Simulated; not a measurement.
Polymorphs of InN, each relaxed with HSE06 in a plane-wave PAW code:

A: rock salt (Fm-3m)
a = b = c = 4.638 Å, α = β = γ = 90.00°

```
atom  site  symmetry       x       y       z
----  ----  --------  ------  ------  ------
N       4a      m-3m  0.0000  0.0000  0.0000
In      4b      m-3m  0.5000  0.5000  0.5000
```

B: zinc blende (F-43m)
a = b = c = 4.984 Å, α = β = γ = 90.00°

```json
[
 {"atom": "N", "site": "4c", "symmetry": "-43m", "x": "0.2500", "y": "0.2500", "z": "0.2500"},
 {"atom": "In", "site": "4a", "symmetry": "-43m", "x": "0.0000", "y": "0.0000", "z": "0.0000"}
]
```

C: wurtzite (P6_3mc)
a = b = 3.538 Å, c = 5.701 Å, α = β = 90.00°, γ = 120.00°

```json
[
 {"atom": "In", "site": "2b", "symmetry": "3m.", "x": "0.6667", "y": "0.3333", "z": "0.0024"},
 {"atom": "N", "site": "2b", "symmetry": "3m.", "x": "0.3333", "y": "0.6667", "z": "0.1228"}
]
```

Problem. Rank these by energy per atom at 0 K (lowest first), as HSE06 gives it.

Solution. C (+0 meV/atom), B (+16 meV/atom), A (+207 meV/atom)

Problem. Give each one's gap.

Solution. A 1.05 eV; B 0.51 eV; C 0.72 eV.

Not the usual ambient phase: A. All cells were relaxed under the symmetry of their starts (and spin orders); stability against distortions was not tested throughout. Spin–orbit coupling is left out wherever it is not named.

Potentials: the later of the program's two PAW sets.
